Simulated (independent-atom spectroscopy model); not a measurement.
**GdP₅: calculated X-ray and electron spectroscopy data**

Density 4.249 g/cm³ (from a cell in the Crystallography Open Database); formula mass 312 g/mol; mass fractions Gd 50.4 %, P 49.6 %.

**X-ray optical constants.** Calculated from Henke scattering factors for independent atoms, n = 1 − δ + iβ; rough below about 100 eV and near edges. The attenuation length counts photoabsorption alone, and no critical angle is given where β exceeds 0.3 δ.

```
hν (eV)          δ          β  attenuation length (μm)  critical angle (°)
  91.84  1.935e-02  6.854e-03                    0.157                   –
    277  5.905e-03  4.039e-03                   0.0882                   –
    332  4.534e-03  2.476e-03                    0.120                   –
    374  3.738e-03  1.793e-03                    0.147                   –
  929.7  6.553e-04  1.145e-04                    0.927                2.07
 1253.6  3.313e-04  1.595e-04                    0.493                   –
 2984.3  8.471e-05  1.794e-05                     1.84               0.746
 9251.7  9.028e-06  9.097e-07                     11.7               0.243
17479.3  2.583e-06  8.767e-08                     64.4               0.130
  21000  1.785e-06  4.396e-08                      107               0.108
  25200  1.236e-06  2.208e-08                      177              0.0901
```

The total electron density is 1.14 per Å³.

**Photon attenuation.** Mixture-rule values, computed from tabulated elemental coefficients (Elam et al. 2002): photoabsorption, coherent and incoherent scattering.

```tsv
hν (keV)	μ/ρ (cm²/g)	half-value layer (mm)	photo (%)	coherent (%)	incoherent (%)
8.99	204.1	0.00799	98.8	1.1	0.0
10	155.7	0.0105	98.6	1.4	0.1
10.9	123.9	0.0132	98.4	1.6	0.1
20	24.63	0.0662	95.7	3.9	0.4
40	3.887	0.420	87.6	9.2	3.2
80	2.923	0.558	91.7	4.0	4.3
150	0.6253	2.61	75.7	6.2	18.1
285	0.1868	8.73	43.0	6.4	50.6
356	0.1397	11.7	31.8	5.6	62.6
```

**Photoelectron survey.** Simulated survey. Each area is atoms × Dirac-Hartree-Slater cross section × dipole angular factor (unpolarised light) × TPP-2M mean free path, with flat transmission and tabulated elemental binding energies, so there are no chemical shifts. The TPP-2M gap parameter is set to 0, which shortens the paths if the solid is an insulator. The tabulated P 2p energy lies about 5 eV above that of elemental phosphorus, near the values of phosphates. At this photon energy non-dipole terms are ignored and TPP-2M is extrapolated. Listed are full shells bound by more than 14 eV, with kinetic energy above 150 eV and area above 1 % of the strongest (a doublet is listed only if both partners pass the cuts on binding and kinetic energy, and then whole if its stronger partner passes 1 %); Auger lines and the 2s levels of N, O and F are left out, and shallow levels are bands in real solids.

Conditions: photon energy 9251.7 eV, 90° between source and analyser.

| binding energy (eV) | assignment | relative intensity |
| --- | --- | --- |
| 20.0 | Gd 5p | 2.5 |
| 36.0 | Gd 5s | 1.4 |
| 142.6 | Gd 4d | 6.6 |
| 189.3 | P 2s | 8.1 |
| 271.0 | Gd 4p3/2 | 10.7 |
| 286.0 | Gd 4p1/2 | 6.3 |
| 378.6 | Gd 4s | 7.6 |
| 1189.6 | Gd 3d5/2 | 17.4 |
| 1221.9 | Gd 3d3/2 | 13.1 |
| 1544.0 | Gd 3p3/2 | 43.9 |
| 1688.0 | Gd 3p1/2 | 25.0 |
| 1881.0 | Gd 3s | 26.4 |
| 2145.5 | P 1s | 100.0 |
| 7243.0 | Gd 2p3/2 | 89.7 |
| 7930.0 | Gd 2p1/2 | 37.6 |
| 8376.0 | Gd 2s | 19.2 |

**Electron-excited X-ray lines.** Line intensities are computed for a thin foil, without absorption or detector efficiency. Only a fixed set of main lines is modelled (Kα, Kβ; from Sc Lℓ, Lη, Lα, Lβ1-4,6,15, Lγ1-3; from Gd Mα and Mβ, which are rough), and Siegbahn partners within 80 eV are merged at their weighted mean. Lines under 0.5 % are left out.

Conditions: 120 keV beam, spectrum up to 10 keV.

```tsv
energy (keV)	assignment	relative intensity
1.185	Gd Mα1,2	12.4
1.217	Gd Mβ	4.9
2.010	P Kα1,2	100.0
2.136	P Kβ1,3	4.4
5.362	Gd Lℓ	0.82
6.054	Gd Lα1,2	19.8
6.687	Gd Lβ4	1.7
6.713	Gd Lβ1	8.8
6.832	Gd Lβ3	2.4
7.102	Gd Lβ2,15	3.4
7.790	Gd Lγ1	1.5
8.098	Gd Lγ2,3	1.0
```
